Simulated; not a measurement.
**Kick test of a cell of AgF**

The cell was found from a structure generator's guess, not taken from experiment.

All numbers below come from an electronic-structure code, DFT PBE, scalar-relativistic, plane waves, PAW. Plane waves to 420 eV, a k mesh through Γ of 18×18×18 on the computed 2-atom cell and Gaussian smearing (0.10 eV); no spin polarisation.

The cell below (2 atoms, space group Pm-3m (No. 221)) is relaxed within its symmetry.

```yaml
crystal:
  lattice:
    - [3.03548, 0.00000, 0.00000]
    - [0.00000, 3.03548, 0.00000]
    - [0.00000, 0.00000, 3.03548]
  atoms:
    - { symbol: Ag, position: [0.00000, 0.00000, 0.00000] }
    - { symbol: F, position: [0.50000, 0.50000, 0.50000] }
```

For the test a repeat of it with 4 atoms (edges 3.04, 3.04, 6.07 Å) was strained at random (σ = 1.5 % a component), the atoms were moved at random (σ = 0.10 Å), and all was relaxed again on a coarse 8×8×4 mesh (in the run’s order of axes) with 0.20 eV smearing, with no symmetry imposed.

Task: What happens?

Result: It doesn't return. The energy falls by 11 meV/atom on that mesh, the volume changes by 4.8 %, and the end has space group R-3m (No. 166) at a loose tolerance. Relaxed again on an 18×18×18 mesh with 0.10 eV smearing, the new structure lies 12 meV/atom below the first (mesh in the axes of the run's cell; the cell below is made exact in the group named). Space group R-3m (No. 166), trigonal, a = 4.737 Å, c = 4.561 Å. 

Space group R-3m:H (No. 166). a = 4.737 Å, b = 4.737 Å, c = 4.561 Å, α = 90.00°, β = 90.00°, γ = 120.00°
```
atom  site  symmetry       x       y       z
  Ag    3a       -3m  0.0000  0.0000  0.0000
   F    3b       -3m  0.0000  0.0000  0.5000
```

Wall time of the runs, where recorded: PBE single point (4 atoms), 2.1 s; PBE cell relaxation (3 runs, 2 to 4 atoms), 12 s to 2.6 min each. They ran on one thread of Intel Xeon Platinum 8488C (Sapphire Rapids). Launch command: `dft run input.yaml --threads 1 --pin off --max-ram 2048MiB --backend cpu --events-out ev --progress --plain --runs-dir out`. Each time covers all that its run computed. The hosts were shared, so the times are rough. The program was a development build.
